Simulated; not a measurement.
## Two-dimensional Ag, first-principles data

Ag:
```
Ag
1.0
    2.74680     0.00000     0.00000
   -1.37340     2.37880     0.00000
    0.00000     0.00000    26.00000
Ag
1
Cartesian
  0.00000   0.00000  13.00000
```
Free-standing layer in the xy plane with vacuum along z and no interaction between images.

Method: r²SCAN+D4 (plane waves, PAW). Lattice and atoms are relaxed at this level; other levels are named.

### Structure

```yaml
In-plane lattice: a = 2.747 Å
distance_between_the_outermost_nuclei: 0.00 Å
```

### Electronic structure

```yaml
electronic_character: metallic
work_function: 4.57 eV
Gap with spin–orbit coupling: none
```

Space group P6/mmm (flat triangular-type). The layer was typed in or built on a layer type; whether it exists free-standing was not checked. It is flat by the symmetry kept. The r²SCAN+D4 relaxation kept the symmetry of its start; its stability against distortions is not shown here. The run is not spin-polarised. The pairwise dispersion correction was not fitted to metals. Spin–orbit coupling is left out wherever it is not named.

Potentials: the later of the program's two PAW sets.
